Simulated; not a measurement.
TiC:
```cif
data_C4Ti4
_chemical_formula_sum 'Ti4 C4'
_space_group_name_H-M_alt 'Fm-3m'
_space_group_IT_number 225
_space_group_name_Hall '-F 4 2 3'
_cell_length_a 4.29285
_cell_length_b 4.29285
_cell_length_c 4.29285
_cell_angle_alpha 90.000
_cell_angle_beta 90.000
_cell_angle_gamma 90.000
loop_
_atom_site_label
_atom_site_type_symbol
_atom_site_symmetry_multiplicity
_atom_site_Wyckoff_symbol
_atom_site_fract_x
_atom_site_fract_y
_atom_site_fract_z
_atom_site_occupancy
Ti1 Ti 4 b 0.50000 0.50000 0.50000 1
C1 C 4 a 0.00000 0.00000 0.00000 1
```
(The calculation used a cell of 2 atoms; values per cell refer to that cell.)

Relaxed with PBEsol.

Decompose the optical modes at the zone centre into irreducible representations, and say which are infrared and Raman allowed.

Point group m-3m: Γ_opt = T1u. Infrared: T1u. Raman: none.

Assign frequencies (DFPT, plane-wave PAW PBEsol).

T1u 542 cm⁻¹.

Symmetry was held in the PBEsol relaxation; of distortions, only those at the zone centre were tested. No spin polarisation was allowed. As this level gives no gap, phonon frequencies hold no LO–TO term and depend on the k-mesh and smearing (Fermi–Dirac, 0.1 eV here).

Potentials: the earlier of the program's two PAW sets. The files were generated under PBE; for other functionals the program regenerates the frozen cores, and for LDA and PBEsol the local potential too.
